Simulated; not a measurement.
Cr3Si:
```
Cr3Si
1.0
    4.47972     0.00000     0.00000
    0.00000     4.47972     0.00000
    0.00000     0.00000     4.47972
Si Cr
2 6
Direct
  0.00000   0.00000   0.00000
  0.50000   0.50000   0.50000
  0.00000   0.50000   0.25000
  0.00000   0.50000   0.75000
  0.25000   0.00000   0.50000
  0.75000   0.00000   0.50000
  0.50000   0.75000   0.00000
  0.50000   0.25000   0.00000
```

Relaxed with r²SCAN. Special points in fractions of this cell's reciprocal vectors: Γ (0.000, 0.000, 0.000); X (0.000, 0.500, 0.000); M (0.500, 0.500, 0.000); R (0.500, 0.500, 0.500).

**Question.** List the band energies nearest the Fermi level at these points for DFT-r²SCAN with PAW potentials.

**Answer.** In eV from the Fermi level; about four levels below and three above (degenerate sets whole), none deeper than 8.9 eV; points with the same levels are listed once.

```
k                          below                          above
-  -----------------------------  -----------------------------
Γ  -1.89 -1.89 -1.89 -1.31 -1.31                 0.85 0.85 0.85
X        -1.98 -1.98 -1.71 -1.71            0.01 0.01 0.72 0.72
M  -0.77 -0.77 -0.76 -0.49 -0.27                 0.03 0.03 0.77
R        -1.25 -1.25 -1.25 -1.25  0.91 0.91 0.91 0.91 0.91 0.91
```

Space group Pm-3n (A15 (Cr3Si type)). The cell was relaxed with r²SCAN under the symmetry of its start; of distortions, only those at the zone centre were tested. The workflow began spin-polarised and lost its moments.

Potentials: the later of the program's two PAW sets.
